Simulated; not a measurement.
This cell of IrO2 (rutile) is off equilibrium:

```
CELL_PARAMETERS angstrom
      4.52926     0.00000     0.00000
      0.00000     4.52926     0.00000
      0.00000     0.00000     3.17980
ATOMIC_POSITIONS crystal
  Ir 0.00000 0.95584 0.00000
  Ir 0.50000 0.50000 0.50000
  O  0.30843 0.30843 0.00000
  O  0.80843 0.19157 0.50000
  O  0.19157 0.80843 0.50000
  O  0.69157 0.69157 0.00000
```

Computed with PBE (plane waves to 420 eV, PAW, scalar-relativistic). k mesh 8×8×12 (Γ-centred), Fermi-Dirac smearing 0.05 eV. The energy includes the smearing's −TS. Stress and pressure are positive under compression. With partly filled bands, energies and forces of such displacements shift with the k mesh and the smearing. IrO2 is run without spin polarisation and with no Hubbard U. IrO2 was relaxed with its symmetry unable to fall. Spin-orbit coupling is left out, though Ir is heavy.

Problem. Predict the force on every atom, in eV/Å.

Solution. 
| atom | Fx | Fy | Fz |
|---|---|---|---|
| Ir1 | -0.310 | 6.771 | 0.000 |
| Ir2 | 0.030 | -0.853 | 0.000 |
| O3 | -0.457 | -0.684 | 0.000 |
| O4 | 0.885 | -1.561 | 0.000 |
| O5 | 1.389 | -2.010 | 0.000 |
| O6 | -1.536 | -1.662 | 0.000 |

Problem. Give the stress tensor in GPa and the pressure.

Solution. 
```
    7.3      2.4      0.0
    2.4      1.7      0.0
    0.0      0.0      3.7
```
The pressure, a third of the trace, is 4.2 GPa.

Problem. In it atom 1 sits (0.000, -0.200, 0.000) Å away from its relaxed site. What is its energy relative to the relaxed cell?

Solution. 686 meV/cell.

(For displaced atoms, the force is minus the slope of the energy, and its curvature is a force constant, which sets phonon frequencies.)
